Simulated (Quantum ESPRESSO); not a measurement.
```xyz
8
Lattice="2.7850 1.6079 4.7710 -2.7850 1.6079 4.7710 0.0000 -3.2158 4.7710" Properties=species:S:1:pos:R:3 pbc="T T T"
Ca     0.0000     0.0000     7.1565
Ti     0.0000     0.0000     0.0000
F     -1.2805     1.3258     5.8550
F      1.2805    -1.3258     8.4579
F     -0.5079    -1.7719     5.8550
F      0.5079     1.7719     8.4579
F      1.7884     0.4461     5.8550
F     -1.7884    -0.4461     8.4579
```
The cell comes from the Materials Project (a computed structure). It is CaTiF6 in R-3; whether this form has been observed was not checked. Stability against distortions was not tested. Forces on the atoms reach 0.14 eV/Å at this level. The run has no spin polarisation.

A lattice sum over point charges, one formal value an element (Ca +2, Ti +4, F -1), with no Sternheimer factor, costs far less than a self-consistent run. Taken along the main axis of each site's self-consistent tensor, it gives:

| site | V along that axis, point charges (a.u.) |
|---|---|
| F (atoms 3, 4, 5, 6, 7, 8) | 0.190 |

Task: How do the values of a PBE PAW density (pw.x of a modified build of Quantum ESPRESSO, JTH datasets) with the all-electron reconstruction of Petrilli and co-workers compare?

Result: 
| site | Vzz, PAW (a.u.) | PAW over point charges |
|---|---|---|
| F | 0.608 | 3.2 |
  Cores are frozen. Against all-electron runs on small test molecules, this scheme's |Vzz| missed by −6 to +4 % (−29 % in KF) on F.
